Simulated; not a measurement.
BN (zinc blende, space group No. 216) under volume change, DFT-HSE06 with PAW potentials, scaled uniformly.

```
V (Å³/atom)  E − E(relaxed) (meV/atom)  P (GPa)  gap on the k-mesh (eV)
-----------  -------------------------  -------  ----------------------
5.291                             68.6    45.13                    5.93
5.465                             29.1    27.94                    5.89
5.639                              7.0    13.00                    5.85
5.814                              0.0     0.00                    5.81
5.988                              6.4   -11.32                    5.77
6.163                             24.2   -21.19                    5.73
6.337                             52.0   -29.76                    5.69
```

What does a third-order Birch–Murnaghan fit give for V₀, B₀ and B′?

V₀ = 5.81 Å³/atom, B₀ = 404 GPa, B′ = 3.6.

How does the gap respond to pressure near equilibrium?

dE_g/d ln V ≈ -1.3 eV, so dE_g/dP = −(dE_g/d ln V)/B₀ ≈ 3.3 meV/GPa (for the gap sampled on this mesh).

Space group F-43m (zinc blende). Symmetry was held in the HSE06 relaxation.

Potentials: the later of the program's two PAW sets.
